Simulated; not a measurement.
**AcAg3 in the AuCu3-type structure**

Method: PBEsol, scalar-relativistic; no spin polarisation; PAW, 600 eV, 8×8×8 k-mesh, Gaussian smearing of 0.05 eV. The datasets are the program's generated set soft_2.

```cif
data_structure
_symmetry_space_group_name_H-M 'P 1'
_symmetry_Int_Tables_number 1
_cell_length_a 4.5795
_cell_length_b 4.5795
_cell_length_c 4.5795
_cell_angle_alpha 90.000
_cell_angle_beta 90.000
_cell_angle_gamma 90.000
_cell_volume 96.04
loop_
_atom_site_label
_atom_site_type_symbol
_atom_site_fract_x
_atom_site_fract_y
_atom_site_fract_z
_atom_site_occupancy
Ac1 Ac 0.00000 0.00000 0.00000 1
Ag1 Ag 0.00000 0.50000 0.50000 1
Ag2 Ag 0.50000 0.50000 0.00000 1
Ag3 Ag 0.50000 0.00000 0.50000 1
```

The start was a prototype's sites filled with these elements, not a measured cell.

The cell above was scaled in volume, its shape and atoms being fixed by the lattice's symmetry. Energies are counted from the cell above.

The cell is relaxed to zero pressure at this level.

```tsv
V (Å³/atom)	ΔE (meV/atom)	P from the stress (GPa)
23.049	8.05	2.75
23.529	2.00	1.32
24.009	0.00	0.04
24.490	1.59	-1.09
24.970	6.37	-2.09
```

Problem. Do the energies and the pressures agree? Compare −ΔE/ΔV between neighbouring points (1 meV/Å³ = 0.1602 GPa) with the mean of their pressures.

Solution. 
```json
{"interval (Å³/atom)": "23.05 to 23.53", "−ΔE/ΔV (GPa)": "2.0", "mean P (GPa)": "2.0"}
{"interval (Å³/atom)": "23.53 to 24.01", "−ΔE/ΔV (GPa)": "0.7", "mean P (GPa)": "0.7"}
{"interval (Å³/atom)": "24.01 to 24.49", "−ΔE/ΔV (GPa)": "-0.5", "mean P (GPa)": "-0.5"}
{"interval (Å³/atom)": "24.49 to 24.97", "−ΔE/ΔV (GPa)": "-1.6", "mean P (GPa)": "-1.6"}
```
They differ by 0.02 GPa at most.

Problem. What do the two routes give for V0, B0 and B0′?

Solution. A third-order Birch–Murnaghan fit of the energies: V0 = 24.03 Å³/atom, B0 = 60 GPa, B0′ = 4.9. A polynomial of P in ln V, with B = −dP/d ln V at P = 0: V0 = 24.03 Å³/atom, B0 = 60 GPa, B0′ = 4.9.

B0·V0 = 59.7 GPa × 24.03 Å³ = 8.95 eV/atom sets the scale: near the minimum ΔE ≈ ½ B0 V0 x², with x = V/V0 − 1, and a pressure of 0.6 GPa squeezes the volume by about 1 %. At the ends of the curve: x = −4.1 % predicts 7.4 meV/atom and the run gives 8.1; x = +3.9 % predicts 6.9 meV/atom and the run gives 6.4. The lopsidedness is anharmonic: atoms resist being pushed together more than being pulled apart.

Scalar-relativistic only: spin–orbit splittings of the heavy atoms' levels are missing. The run is a metal.

Cost: 5 of the runs behind this (PBEsol single point; inputs of 4 atoms) took 4.8 to 19 s of wall time each (median 5 s), on 4 threads (processor not recorded). The program was a development build.
